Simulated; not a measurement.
MgSe:
```
CELL_PARAMETERS angstrom
      0.00000     2.75411     2.75411
      2.75411     0.00000     2.75411
      2.75411     2.75411     0.00000
ATOMIC_POSITIONS crystal
  Mg 0.50000 0.50000 0.50000
  Se 0.00000 0.00000 0.00000
```

Plane-wave PAW PBE gives a gap of 1.77 eV without spin–orbit coupling, maximum at Γ, minimum at X.

What happens when spin–orbit coupling is switched on?

The gap drops by 0.14 eV, to 1.63 eV; maximum at Γ, minimum at X.

How large is the spin–orbit splitting of the valence top at Γ?

The fourfold level lies 0.42 eV above the split-off pair.

Give the electron effective mass with spin–orbit coupling.

0.24, 0.24, 0.48 mₑ (principal values).

Give the hole effective mass with spin–orbit coupling, band 1 of 2 at the edge.

0.79 along [100], 1.6 along [110], 2.2 along [111] (mₑ).

Give the hole effective mass with spin–orbit coupling, band 2 of 2 at the edge.

0.20 along [100], 0.18 along [110], 0.18 along [111] (mₑ).

Space group Fm-3m (rock salt). Symmetry was held in the PBE relaxation. The volume moved by -28 % from the start of the relaxation.

Potentials: the later of the program's two PAW sets.
